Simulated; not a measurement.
Here is the system:

ZnS:
Space group P6₃mc (No. 186); a = 3.8452 Å, b = 3.8452 Å, c = 6.3055 Å, α = 90.00°, β = 90.00°, γ = 120.00°

| atom | site | symmetry | x | y | z |
|---|---|---|---|---|---|
| Zn | 2b | 3m. | 0.3333 | 0.6667 | 0.4999 |
| S | 2b | 3m. | 0.3333 | 0.6667 | 0.1253 |

This is the PBE-relaxed structure.

Q: All from plane-wave PAW PBE, unless another level is named. Give the Born charges (a third of the trace).

A: Zn +2.01, S -2.01 e.

Q: What about the electronic dielectric constant ε∞ (DFPT)?

A: 5.83 (xx = yy), 5.99 (zz).

Q: Next, the static dielectric constant ε0 (ions relaxed, cell fixed)?

A: 9.01 (xx = yy), 9.70 (zz).

Q: Next, the Bader charges?

A: Zn +0.89, S -0.89 e.

Space group P6_3mc (wurtzite). The PBE relaxation kept the symmetry of its start; phonons on a q-mesh show no instability.

Potentials: the later of the program's two PAW sets.
